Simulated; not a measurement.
TaTe:
```
CELL_PARAMETERS angstrom
      1.77963    -5.03339     0.00000
      1.77963     5.03339     0.00000
      0.00000     0.00000     4.68994
ATOMIC_POSITIONS crystal
  Te 0.63745 0.36255 0.25000
  Ta 0.92135 0.07865 0.25000
  Te 0.36255 0.63745 0.75000
  Ta 0.07865 0.92135 0.75000
```

Relaxed with PBEsol. Special points in fractions of this cell's reciprocal vectors: Γ (0.000, 0.000, 0.000); Y (-0.500, 0.500, 0.000); C0 (-0.281, 0.719, 0.000); Σ0 (0.281, 0.281, 0.000); Z (0.000, 0.000, 0.500); A0 (0.281, 0.281, 0.500); E0 (-0.281, 0.719, 0.500); T (-0.500, 0.500, 0.500); S (0.000, 0.500, 0.000); R (0.000, 0.500, 0.500).

List the band energies nearest the Fermi level at these points for DFT-PBEsol with spin–orbit coupling with PAW potentials.

In eV from the Fermi level; about four levels below and three above (degenerate sets whole), none deeper than 8.9 eV; points with the same levels are listed once.

```json
[
 {"k": "Γ", "below": "-1.77 -1.77 -0.97 -0.97", "above": "0.37 0.37 1.34 1.34"},
 {"k": "Y", "below": "-0.97 -0.97 -0.33 -0.33", "above": "1.57 1.57 1.88 1.88"},
 {"k": "C0", "below": "-1.45 -1.45 -1.05 -1.05", "above": "0.21 0.21 0.43 0.43"},
 {"k": "Z", "below": "-1.88 -1.88 -1.88 -1.88", "above": "0.78 0.78 0.78 0.78"},
 {"k": "A0", "below": "-2.28 -2.28 -2.24 -2.24", "above": "0.28 0.28 0.43 0.43"},
 {"k": "T", "below": "-1.80 -1.80 -1.80 -1.80", "above": "0.60 0.60 0.60 0.60"},
 {"k": "S", "below": "-0.31 -0.31 -0.29 -0.29", "above": "0.04 0.04 1.36 1.36"},
 {"k": "R", "below": "-2.44 -2.44 -2.44 -2.44", "above": "0.75 0.75 0.75 0.75"}
]
```

Space group Cmcm. The start of the workflow was typed in or built on a structure type; neither database checked (COD, Materials Project) lists it. Its standing as an ambient phase is unchecked. The PBEsol relaxation kept the symmetry of its start; its stability against distortions is not shown here. No spin polarisation was allowed.

Potentials: the earlier of the program's two PAW sets. The files were generated under PBE; for other functionals the program regenerates the frozen cores, and for LDA and PBEsol the local potential too.
